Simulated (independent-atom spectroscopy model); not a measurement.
Calculated: specular X-ray reflectivity by Parratt recursion with Névot-Croce roughness and Henke factors; no beam divergence or background; θ is the grazing angle of incidence, not 2θ. Photon energy 8047.8 eV (λ = 1.5406 Å).

**Question.** A film of Rh lies on SiO₂ (density 2.2 g/cm³, roughness 0.75 nm). What thickness, density and surface roughness give this curve?

| θ (°) | log₁₀ R |
| --- | --- |
| 0.07 | -0.01 |
| 0.09 | -0.02 |
| 0.11 | -0.02 |
| 0.13 | -0.02 |
| 0.15 | -0.03 |
| 0.17 | -0.03 |
| 0.19 | -0.03 |
| 0.21 | -0.04 |
| 0.23 | -0.04 |
| 0.25 | -0.05 |
| 0.27 | -0.06 |
| 0.29 | -0.06 |
| 0.31 | -0.07 |
| 0.33 | -0.08 |
| 0.35 | -0.09 |
| 0.37 | -0.11 |
| 0.39 | -0.14 |
| 0.41 | -0.18 |
| 0.43 | -0.26 |
| 0.45 | -0.45 |
| 0.47 | -0.69 |
| 0.49 | -0.81 |
| 0.51 | -1.09 |
| 0.53 | -1.09 |
| 0.55 | -1.27 |
| 0.57 | -1.49 |
| 0.59 | -1.34 |
| 0.61 | -1.64 |
| 0.63 | -1.80 |
| 0.65 | -1.59 |
| 0.67 | -1.84 |
| 0.69 | -2.18 |
| 0.71 | -1.85 |
| 0.73 | -1.92 |
| 0.75 | -2.43 |
| 0.77 | -2.25 |
| 0.79 | -2.05 |
| 0.81 | -2.34 |
| 0.83 | -2.79 |
| 0.85 | -2.36 |

**Answer.** The curve was made with thickness 50.5 nm, density 10.58 g/cm³ and roughness 0.73 nm. In a fit the fringe spacing fixes the thickness, the fringe contrast, and the critical angle where the film's is the higher one, the density, and the decay at high angle the roughness.
